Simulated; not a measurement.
AlNi3B:
Space group Pm-3m (No. 221); a = 3.7706 Å, b = 3.7706 Å, c = 3.7706 Å, α = 90.00°, β = 90.00°, γ = 90.00°

```json
[
 {"atom": "Al", "site": "1a", "symmetry": "m-3m", "x": "0.0000", "y": "0.0000", "z": "0.0000"},
 {"atom": "Ni", "site": "3c", "symmetry": "4/mm.m", "x": "0.0000", "y": "0.5000", "z": "0.5000"},
 {"atom": "B", "site": "1b", "symmetry": "m-3m", "x": "0.5000", "y": "0.5000", "z": "0.5000"}
]
```

Relaxed with r²SCAN.

Task: Which orbitals make up the states near the Fermi level in r²SCAN in a plane-wave PAW code?

Result: Within 0.5 eV of the Fermi level: Ni 3d 68 %, Al 3p 13 %, B 2p 11 %. Projections are on Löwdin-orthogonalised atomic valence shells; empty p or d shells of many metals are not among them.

Task: Tabulate the density of states.

Result: States/eV per cell of 5 atoms, in 0.25 eV bins, energy from the Fermi level.

```tsv
E (eV)	total	Ni 3d	B 2p	Al 3p
-7.85	0.69	0.05	0.20	0.04
-7.60	0.95	0.11	0.26	0.08
-7.35	1.56	0.33	0.35	0.12
-7.10	2.82	0.81	0.53	0.19
-6.85	1.64	0.52	0.49	0.16
-6.60	1.06	0.38	0.36	0.11
-6.35	0.99	0.36	0.34	0.10
-6.10	1.14	0.42	0.37	0.12
-5.85	1.72	0.67	0.41	0.16
-5.60	2.65	1.20	0.51	0.20
-5.35	2.78	1.37	0.58	0.26
-5.10	2.69	1.45	0.56	0.23
-4.85	2.43	1.42	0.61	0.09
-4.60	2.96	1.86	0.76	0.08
-4.35	2.60	1.71	0.65	0.06
-4.10	4.42	3.11	0.73	0.34
-3.85	4.48	3.26	0.20	0.74
-3.60	6.80	5.26	0.10	1.12
-3.35	9.98	7.91	0.29	1.45
-3.10	5.86	4.45	0.38	0.83
-2.85	4.61	3.97	0.21	0.25
-2.60	6.40	6.10	0.02	0.08
-2.35	7.79	7.37	0.03	0.19
-2.10	10.10	9.51	0.08	0.13
-1.85	8.68	8.12	0.13	0.09
-1.60	9.64	9.32	0.13	0.04
-1.35	11.18	10.74	0.10	0.07
-1.10	5.93	5.79	0.02	0.03
-0.85	3.08	3.05	0.01	0.02
-0.60	0.97	0.80	0.04	0.11
-0.35	4.01	3.08	0.26	0.47
-0.10	3.02	2.08	0.33	0.38
0.15	2.01	1.22	0.31	0.28
0.40	1.70	0.94	0.31	0.26
0.65	1.46	0.73	0.32	0.22
0.90	1.23	0.57	0.32	0.17
1.15	1.14	0.48	0.35	0.13
1.40	0.71	0.31	0.21	0.03
1.65	2.08	0.84	0.60	0.09
1.90	1.98	0.71	0.54	0.16
2.15	1.58	0.50	0.39	0.17
2.40	1.42	0.41	0.33	0.20
2.65	1.31	0.33	0.28	0.24
2.90	1.21	0.27	0.22	0.28
3.15	1.22	0.25	0.23	0.31
3.40	1.28	0.24	0.25	0.34
3.65	1.33	0.25	0.24	0.37
3.90	1.10	0.19	0.18	0.41
4.15	1.34	0.21	0.22	0.51
4.40	1.89	0.30	0.27	0.67
4.65	1.96	0.27	0.33	0.78
```

The start of the workflow was typed in or built on a structure type; neither database checked (COD, Materials Project) lists it. Its standing as an ambient phase is unchecked. Symmetry was held in the r²SCAN relaxation; its stability against distortions is not shown here. The workflow began spin-polarised and lost its moments.

Potentials: the earlier of the program's two PAW sets. The files were generated under PBE; for other functionals the program regenerates the frozen cores, and for LDA and PBEsol the local potential too.
